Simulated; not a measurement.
A starting guess for Yb:

```xyz
1
Lattice="0.0000 2.7450 2.7450 2.7450 0.0000 2.7450 2.7450 2.7450 0.0000" Properties=species:S:1:pos:R:3 pbc="T T T"
Yb     0.0000     0.0000     0.0000
```
Starting moments (μB, in the order of the atoms Yb): 1.0.

What pressure does the unnamed program at the r²SCAN level (PAW) find here?

-2.5 GPa.

Cell and atoms are relaxed under the start's symmetry. What changes?

The volume shrinks by 15.2 % and the energy changes by -57 meV/atom; space group Fm-3m. Structure at the end of this first relaxation, on a coarse k-mesh:
```xyz
1
Lattice="0.0000 2.5979 2.5979 2.5979 0.0000 2.5979 2.5979 2.5979 0.0000" Properties=species:S:1:pos:R:3 pbc="T T T"
Yb     0.0000     0.0000     0.0000
```

Symmetry was held in the r²SCAN relaxation. The workflow began spin-polarised and lost its moments. The 4f shell is in the valence. No Hubbard U is applied. Spin–orbit coupling is left out wherever it is not named.

Potentials: the earlier of the program's two PAW sets. The files were generated under PBE; for other functionals the program regenerates the frozen cores, and for LDA and PBEsol the local potential too.
